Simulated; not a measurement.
Cr3Se4:
```
CELL_PARAMETERS angstrom
      6.68846     1.83478     0.00000
     -6.68846     1.83478     0.00000
     -2.92366     0.00000     5.70916
ATOMIC_POSITIONS crystal
  Cr 0.50000 0.50000 0.50000
  Cr 0.23840 0.76160 0.22022
  Cr 0.76160 0.23840 0.77978
  Se 0.86567 0.13433 0.52192
  Se 0.13433 0.86567 0.47808
  Se 0.37566 0.62434 0.04848
  Se 0.62434 0.37566 0.95152
```
The run is spin-polarised; directions of the spins, atom by atom: ↑ ↑ ↑ 0 0 0 0.

Relaxed with r²SCAN. Special points in fractions of this cell's reciprocal vectors: Γ (0.000, 0.000, 0.000); C (0.274, 0.274, 0.000); C2 (-0.274, 0.726, 0.000); Y2 (-0.500, 0.500, 0.000); M2 (-0.500, 0.500, 0.500); D (-0.251, 0.749, 0.500); D2 (0.251, 0.251, 0.500); A (0.000, 0.000, 0.500); L2 (0.000, 0.500, 0.500); V2 (0.000, 0.500, 0.000).

### Question
List the band energies nearest the Fermi level at these points for the unnamed program at the r²SCAN level (PAW).

### Answer
In eV from the Fermi level; about four levels below and three above (degenerate sets whole), none deeper than 8.9 eV; points with the same levels are listed once.

```
k                       below                above
----  -----------------------  -------------------
Γ ↑   -1.05 -0.93 -0.61 -0.44       0.05 0.99 1.30
C ↑   -1.76 -1.48 -1.47 -0.57       0.06 0.57 0.87
Y2 ↑  -1.94 -1.79 -1.71 -1.33       0.48 0.51 1.38
M2 ↑  -1.28 -1.21 -0.94 -0.01       0.09 0.60 1.00
D ↑   -1.78 -1.72 -1.49 -0.36       0.14 1.04 1.16
A ↑   -1.77 -1.51 -1.31 -0.87       0.04 0.05 0.43
L2 ↑  -1.78 -1.76 -1.43 -0.25       0.30 0.88 1.06
V2 ↑  -1.75 -1.46 -1.42 -0.66       0.28 0.28 0.86
Γ ↓   -2.63 -1.13 -1.09 -0.98  0.87 1.10 1.54 1.55
C ↓   -3.27 -3.27 -2.83 -2.62       1.41 1.60 1.90
Y2 ↓  -2.75 -2.73 -1.77 -1.71       0.51 1.72 1.73
M2 ↓  -2.63 -2.59 -1.75 -1.56       0.77 1.33 1.64
D ↓   -3.04 -2.93 -2.57 -2.50       0.71 1.04 1.86
A ↓   -2.33 -2.33 -2.23 -2.02       0.69 1.58 1.62
L2 ↓  -3.05 -2.81 -2.60 -2.57       0.65 1.17 1.85
V2 ↓  -3.17 -3.13 -3.09 -2.52       1.37 1.60 1.84
```

Space group C2/m. The workflow started from an entry of the Crystallography Open Database (COD). Its standing as an ambient phase is unchecked. Symmetry was held in the r²SCAN relaxation; whether a distortion lowers the energy is not shown. Magnetic state: ferromagnetic, the only order run, not a proven ground state. Other orbital occupations within this spin state were not tried. No Hubbard U is applied. The compound may be a true metal, but semilocal functionals without U, or a wrong spin order, can also close a gap. Scalar-relativistic: spin–orbit coupling is off unless named, which matters more the heavier the elements.

Potentials: the later of the program's two PAW sets.
